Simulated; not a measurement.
Nb3Sn (A15 (Cr3Si type)), relaxed with r²SCAN (plane waves, PAW): a = 5.305 Å, b = 5.305 Å, c = 5.305 Å, α = 90.00°, β = 90.00°, γ = 90.00°.

```
Property              Result
--------------------  ------
ΔH_f (eV/atom)         -0.23
B₀ by P(V) fit (GPa)     170
```

### Question
The same phase is relaxed and computed with PBE in the same code. What are the cell and these values now?

### Answer
a = 5.3188 Å, b = 5.3188 Å, c = 5.3188 Å, α = 90.00°, β = 90.00°, γ = 90.00°.

- ΔH_f (eV/atom): -0.17
- B₀ by P(V) fit (GPa): 162

All cells were relaxed under the symmetry of their starts (and spin orders); stability against distortions was not tested throughout. Named crystals with no word on spin ran without spin polarisation. Scalar-relativistic: spin–orbit coupling is off unless named, which matters more the heavier the elements.

Potentials: the earlier of the program's two PAW sets. The files were generated under PBE; for other functionals the program regenerates the frozen cores, and for LDA and PBEsol the local potential too.

The program is a plane-wave DFT code.

Formation energies count from the lowest solids of the elements computed at the same level, not from gases.
